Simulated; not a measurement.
## Trial structures of Rb₃IrF₆

Rb₃IrF₆ was placed in 6 structures, taken from a database of computed structures, borrowed from other compounds or built from prototypes, and relaxed with PBEsol and then r2SCAN+rVV10, symmetry kept. Energies are static, from a final single point; gaps are the least over its mesh and special points. Computed values for non-magnetic cells; some structures come from databases, others from prototypes and may be hypothetical.

```
                         start  ends in  volume (Å³/atom)  energy, r2SCAN+rVV10 (meV/atom)  gap, r2SCAN+rVV10 (eV)  shaken (PBEsol)
        Na3AlF6 type (No. 148)      R-3             18.46                                0                    3.17       not tested
database cell Fm-3m (10 atoms)    Fm-3m             18.93                               21                    3.05       not tested
         K3RuF6 type (No. 139)    Fm-3m             18.93                               21                    3.05       not tested
        Na3YCl6 type (No. 148)      R-3             18.47                                0                    3.17       not tested
       Na3GdBr6 type (No. 146)      R-3             18.46                                0                    3.17       not tested
         Cs3YF6 type (No. 139)   I4/mmm             19.80                               92                    2.14       not tested
```
Energies count from the lowest cell; the last column tells what a randomly displaced small cell does when relaxed without symmetry, which tests only the distortions that fit it.

Of the symmetric cells the lowest is the one started from Na3AlF6 type (No. 148), which ends in R-3 (No. 148), 21 meV an atom below the next (database cell Fm-3m (10 atoms)). Other structures, not tried here, could lie lower.

The start from Na3GdBr6 type (No. 146), Na3YCl6 type (No. 148) relaxes into the same structure as Na3AlF6 type (No. 148). The start from K3RuF6 type (No. 139) relaxes into the same structure as database cell Fm-3m (10 atoms).

The cells in order of energy (the first three):
- Na3AlF6 type (No. 148): R-3, 18.46 Å³ an atom. Rb is surrounded by 6 F at 2.64 Å; Rb is surrounded by 6 F at 2.80–2.96 Å; Ir is surrounded by 6 F at 2.01 Å; F is surrounded by 1 Ir at 2.01 Å and 3 Rb at 2.64–2.96 Å.
- database cell Fm-3m (10 atoms): Fm-3m, 18.93 Å³ an atom. Rb is surrounded by 12 F at 3.23 Å; Rb is surrounded by 6 F at 2.55 Å; Ir is surrounded by 6 F at 2.00 Å; F is surrounded by 1 Ir at 2.00 Å and 5 Rb at 2.55–3.23 Å.
- Cs3YF6 type (No. 139): I4/mmm, 19.80 Å³ an atom. Rb is surrounded by 4 F at 2.68 Å; Rb is surrounded by 2 F at 2.70 Å; Ir is surrounded by 6 F at 1.99–2.05 Å; F is surrounded by 1 Ir at 1.99 Å and 2 Rb at 2.68 Å; F is surrounded by 1 Ir at 2.05 Å and 1 Rb at 2.70 Å.

The lowest symmetric cell:
```xyz
10
Lattice="3.2987 1.9045 4.8986 -3.2987 1.9045 4.8986 0.0000 -3.8090 4.8986" Properties=species:S:1:pos:R:3 pbc="T T T"
Rb    0.0000    0.0000    0.0000
Rb    0.0000    0.0000   10.9117
Rb    0.0000    0.0000    3.7841
Ir    0.0000    0.0000    7.3479
F     1.6398    0.3365    6.2284
F     1.1113   -1.2519    8.4675
F     0.5285    1.5883    8.4675
F    -0.5285   -1.5883    6.2284
F    -1.1113    1.2519    6.2284
F    -1.6398   -0.3365    8.4675
```

Spin-orbit coupling is left out, which matters wherever the heavy atoms make up the band edges.

Wall times with 10 atoms in the input: PBEsol relaxation (6 runs), 7.8 to 57 s each; r2SCAN+rVV10 single point (6 runs), 7.9 to 23 s each; r2SCAN+rVV10 relaxation (6 runs), 18 to 70 s each. They ran on 4 threads of Arm Neoverse V1 or Arm Neoverse V2. Launch command: `dft run input.yaml --threads 4 --pin off --max-ram 4608MiB --backend cpu --events-out ev --progress --plain --runs-dir out`. This isn't a like-for-like benchmark. The hosts were shared, so the times are rough. The program was a development build.
